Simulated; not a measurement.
Varying the input for MgPb2N2

The reference input for the program (plane-wave DFT with PAW):

```yaml
crystal:
  lattice:
    - [3.391744212, 0.0, 0.0]
    - [-1.695872106, 2.9373366507, 0.0]
    - [0.0, 0.0, 9.2349600287]
  atoms:
    - { symbol: Mg, position: [0.0, 0.0, 0.0] }
    - { symbol: Pb, position: [0.66666667, 0.33333333, 0.28655] }
    - { symbol: Pb, position: [0.33333333, 0.66666667, 0.71345] }
    - { symbol: "N", position: [0.66666667, 0.33333333, 0.861821] }
    - { symbol: "N", position: [0.33333333, 0.66666667, 0.138179] }
basis:
  ecutwfc: 420
kpoints:
  mp_grid: { grid: [6, 6, 2] }
hamiltonian:
  xc: pbe
scf:
  occupations: { method: gaussian, width: 0.1 }
output:
  forces: true
  stress: true
  eigenvalues: true
```

Command:

```bash
dft run input.yaml --threads 1 --pin off --max-ram 1331MiB --backend cpu --events-out ev --progress --plain --runs-dir out
```

The run converges in 7 SCF iterations on 14 irreducible k-points: pressure -0.12 GPa, largest force 0.054 eV/Å, gap on the sampled k-points 0.63 eV.

The inputs are trials, many of them unsound on purpose. Their numbers show the effect of the settings and aren't properties of the material. Each trial's input is given as a difference from the reference's; energies are extrapolated to zero smearing where there is one, and pressure is positive in compression. Charged cells sit in a uniform background, and their pressures hang on that convention.

Trial 1:

```diff
 scf:
+  max_iter: 15
+  convergence: { dr2_threshold: "1e-23 eV" }
```

The run stops unconverged after 15 SCF iterations:

```text
Error: did not converge after 15 iterations: dr2 = 2.54e-16 (threshold 1.00e-23), under the density mixer `msr1`, which `scf.mixing.algorithm: auto` chose by the deck's other keys (type `scf.mixing.algorithm: msr1` to keep it); raise `scf.max_iter`, which need not help a stalled SCF …
```

Next try, with these keys changed back:

```diff
 scf:
-  max_iter: 15
-  convergence: { dr2_threshold: "1e-23 eV" }
+  max_iter: 76
```

The run converges in 7 SCF iterations on 14 irreducible k-points: the reference's energy to 0.01 meV per atom, pressure -0.12 GPa, largest force 0.054 eV/Å, gap on the sampled k-points 0.63 eV.

Trial 2:

```diff
 basis:
-  ecutwfc: 420
+  ecutwfc: "19 Ha"
+  precision: f64
 scf:
-  occupations: { method: gaussian, width: 0.1 }
+  occupations: { method: fixed }
```

The run converges in 7 SCF iterations on 14 irreducible k-points: energy 2.06 meV per atom below the reference, pressure -0.13 GPa, largest force 0.054 eV/Å, gap on the sampled k-points 0.63 eV.

Trial 3:

```diff
-basis:
-  ecutwfc: 420
+basis: {}
 kpoints:
-  mp_grid: { grid: [6, 6, 2] }
+  mp_grid: { grid: [5, 2, 2] }
 scf:
+  mixing: { algorithm: msr1, beta: 0.055, ndim: 6 }
+  initial_density: { chi_scale: 0, normalization: atom }
+  max_iter: 94
```

The run converges in 11 SCF iterations on 12 irreducible k-points: energy 41.7 meV per atom above the reference, pressure 0.15 GPa, largest force 0.285 eV/Å, gap on the sampled k-points 0.64 eV. It warns that the mesh lowers the symmetry.

Trial 4 (volume scaled):

```diff
 crystal:
   lattice:
-    - [3.391744212, 0.0, 0.0]
-    - [-1.695872106, 2.9373366507, 0.0]
-    - [0.0, 0.0, 9.2349600287]
+    - [3.4691069187, 0.0, 0.0]
+    - [-1.7345534594, 3.0043347201, 0.0]
+    - [0.0, 0.0, 9.4456013565]
 basis:
-  ecutwfc: 420
+  ecutwfc: "23 Ry"
 kpoints:
-  mp_grid: { grid: [6, 6, 2] }
+  mp_grid: { grid: [3, 3, 1], shift: [0.5, 0.5, 0.5] }
 hamiltonian:
-  xc: pbe
+  xc: pw92
 scf:
-  occupations: { method: gaussian, width: 0.1 }
+  occupations: { method: fermi_dirac, width: "0.01 Ry" }
+  n_extra_bands: 12
+  algorithm: direct_min
+  max_iter: 66
 output:
-  eigenvalues: true
+  eigenvalues: false
```

The run converges in 6 SCF iterations on 4 irreducible k-points: pressure -10.24 GPa, largest force 1.019 eV/Å. It warns that the cutoff lies under the recommended one, 420 eV for these potentials; that the mesh lowers the symmetry.

Trial 5 (strained):

```diff
 crystal:
   lattice:
-    - [3.391744212, 0.0, 0.0]
-    - [-1.695872106, 2.9373366507, 0.0]
-    - [0.0, 0.0, 9.2349600287]
+    - [3.2876072297, -0.1633933234, -0.0796491321]
+    - [-1.7853063838, 2.9200314038, 0.0600197999]
+    - [-0.2168667521, 0.0634936339, 9.2138452999]
 kpoints:
-  mp_grid: { grid: [6, 6, 2] }
+  mp_grid: { grid: [3, 3, 1] }
 hamiltonian:
+  hubbard: { sites: [{ species: "N", l: p, u_eff: 8.0 }] }
 scf:
-  occupations: { method: gaussian, width: 0.1 }
+  occupations: { method: cold, width: "0.02 Ry" }
+  lower_state_search: standard
```

The run converges in 12 SCF iterations on 5 irreducible k-points: pressure 2.61 GPa, largest force 0.802 eV/Å, gap on the sampled k-points 1.31 eV. Under a U the state reached may not be the lowest.

Trial 6:

```diff
-basis:
-  ecutwfc: 420
+basis: {}
 kpoints:
-  mp_grid: { grid: [6, 6, 2] }
+  mp_grid: { grid: [1, 3, 1] }
 hamiltonian:
-  xc: pbe
+  xc: lda
 scf:
-  occupations: { method: gaussian, width: 0.1 }
+  occupations: { method: tetrahedron_uncorrected }
```

The run converges in 8 SCF iterations on 2 irreducible k-points: pressure -8.96 GPa, largest force 1.111 eV/Å, gap on the sampled k-points 0.23 eV. It warns that the printed bands weren't solved further after the SCF; that the mesh lowers the symmetry.

Trial 7:

```diff
+total_charge: 0.1
 basis:
-  ecutwfc: 420
+  ecutwfc: "9 Ha"
 hamiltonian:
-  xc: pbe
+  xc: r2scan
```

The run converges in 7 SCF iterations on 14 irreducible k-points: pressure -2.13 GPa (with the neutralising background of the charged cell) (unreliable at so low a cutoff), largest force 0.483 eV/Å (unreliable too), no gap. It warns that the cutoff lies under the recommended one, 500 eV for these potentials.

Trial 8:

```diff
 kpoints:
-  mp_grid: { grid: [6, 6, 2] }
+  mp_grid: { grid: [3, 5, 3] }
```

The run converges in 7 SCF iterations on 23 irreducible k-points: energy 37.5 meV per atom above the reference, pressure 0.09 GPa, largest force 0.093 eV/Å, gap on the sampled k-points 0.60 eV. It warns that the mesh lowers the symmetry.

Trial 9:

```diff
 basis:
+  ecutrho_ratio: 10
 hamiltonian:
+  dispersion: d3bj
 scf:
+  lower_state_search: "off"
```

The run converges in 7 SCF iterations on 14 irreducible k-points: pressure -2.76 GPa, largest force 0.090 eV/Å, gap on the sampled k-points 0.63 eV.

Trial 10:

```diff
 hamiltonian:
-  xc: pbe
+  xc: pbesol
 scf:
+  max_iter: 30
+  convergence: { dr2_threshold: "1e-6 eV" }
```

The run converges in 6 SCF iterations on 14 irreducible k-points: pressure -3.47 GPa, largest force 0.313 eV/Å, gap on the sampled k-points 0.57 eV. It warns that the SCF threshold is loose for the forces; that the SCF threshold is loose for the stress.

Trial 11:

```diff
 kpoints:
-  mp_grid: { grid: [6, 6, 2] }
+  mp_grid: { kspacing: 0.8 }
 scf:
-  occupations: { method: gaussian, width: 0.1 }
+  occupations: { method: tetrahedron }
```

The run converges in 8 SCF iterations on 3 irreducible k-points: energy 114 meV per atom above the reference, pressure 0.27 GPa, largest force 0.113 eV/Å, gap on the sampled k-points 0.55 eV. It warns that the printed bands weren't solved further after the SCF; that forces and stress under tetrahedra may miss the energy's slope.

Trial 12:

```diff
+total_charge: 2
```

The run converges in 10 SCF iterations on 14 irreducible k-points: pressure 9.60 GPa (with the neutralising background of the charged cell), largest force 0.434 eV/Å, no gap.

Time and hardware: 14 timed runs behind this (inputs of 5 atoms; 1 unconverged or failed) lasted 2 to 6.8 s of wall time each (median 5.5 s), on one thread (processor not recorded). Among them: LDA single point (2 runs), 2 to 5.3 s each; PBE single point (7 runs), 2.5 to 6.8 s each; PBE+D3(BJ) single point, 5.5 s; PBEsol single point, 5.6 s; r2SCAN single point, 6.3 s; PBE+U single point, 6.6 s. The times give a sense of scale, and aren't a controlled comparison. The program was a development build.
